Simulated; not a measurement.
The relaxed structure here is a generated cell of VPt2: the first start was made by a random draw of sites in a space group, and the end was not matched to a known phase here, so it may be hypothetical.

A relaxed structure of VPt$_{2}$. Space group P6/mmm (No. 191). Computed with PBEsol (plane waves to 420 eV, PAW, scalar-relativistic).

Space group P6/mmm (No. 191); a = b = 6.9929 Å, c = 2.7367 Å, α = β = 90.00°, γ = 120.00°

| atom | site | symmetry | x | y | z |
|---|---|---|---|---|---|
| Pt | 3g | mmm | 0.5000 | 0.5000 | 0.5000 |
| Pt | 1b | 6/mmm | 0.0000 | 0.0000 | 0.5000 |
| V | 2c | -6m2 | 0.3333 | 0.6667 | 0.0000 |

Task: Give the magnetic moment at the level PBEsol.

Result: Net 0.10 μB/atom, ferromagnetic.

Spin state reached: ferromagnetic (net 0.10 μB/atom), from parallel starting moments; other spin orders were not run from this start.

The run could not lose the symmetry of its start, so the end can be a saddle point.
